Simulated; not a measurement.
# A decomposition energy, worked out: Ta5AlN6

The calculation used DFT PBE, scalar-relativistic, plane waves, PAW. Settings: cutoff 420 eV, Γ-centred meshes spaced at most about 0.3 Å⁻¹, and about 0.25 Å⁻¹ or finer for metals (2π included), Gaussian smearing. No spin polarisation.

The zero of energy is the elements' standard structures at the same level (N₂ as a molecule); no fitted shifts are applied.

All energies are static (0 K, no zero-point motion). These runs have no spin–orbit coupling, which can matter for Ta.

A trial structure of Ta5AlN6 (reached from: Ta/Al ordered on a cell of TaN; relaxed: space group P6/mmm (No. 191), a = 5.333 Å, c = 5.774 Å) has a formation energy of -0.664 eV/atom. At its composition the lowest mixture among the elements and 11 reference phases computed alike (others may be missing) consists of these:

| phase | source | ΔE_f (eV/atom) |
| --- | --- | --- |
| AlN (P6_3mc) | COD | -1.368 |
| TaN (P-62m) | Materials Project | -1.164 |

Q: Write the balanced decomposition and find its energy per atom, per formula unit and per mole of formula units.

A: Balancing Ta, Al and N gives Ta5AlN6 → AlN + 5 TaN. The left side holds 12 atoms, and the products take 2/12 (AlN) and 10/12 (TaN) of them. The mixture therefore lies at 2/12 × (-1.368) + 10/12 × (-1.164) = -1.198 eV/atom. The reaction energy is -1.198 − (-0.664) = -0.534 eV/atom. Times 12 atoms that is -6.408 eV per Ta5AlN6, and times 96.485 it is -618 kJ per mole of Ta5AlN6. Decomposition is downhill, so the trial structure is unstable against this mixture.
